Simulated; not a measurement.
Data:

Sn:
Space group P6/mmm (No. 191); a = b = 3.208 Å, c = 3.016 Å, α = β = 90.00°, γ = 120.00°

```
atom  site  symmetry       x       y       z
----  ----  --------  ------  ------  ------
Sn      1a     6/mmm  0.0000  0.0000  0.0000
```

This is the PBEsol-relaxed structure.

Question: All from the unnamed program at the PBEsol level (PAW), unless another level is named. Give the density of states at the Fermi level.

Answer: 0.49 states/eV per atom (mean over ±0.08 eV).

Question: And the gap with spin–orbit coupling?

Answer: none (metallic).

The start of the workflow was typed in or built on a structure type; neither database checked (COD, Materials Project) lists it. It is not the phase usual at ambient conditions (space group No. 141). The cell was relaxed with PBEsol under the symmetry of its start; whether a distortion lowers the energy is not shown. Axis ratios of metals converge slowly with the k-mesh, so a and c are less sure than the volume. Spin–orbit coupling is left out wherever it is not named.

Potentials: the earlier of the program's two PAW sets. The files were generated under PBE; for other functionals the program regenerates the frozen cores, and for LDA and PBEsol the local potential too.
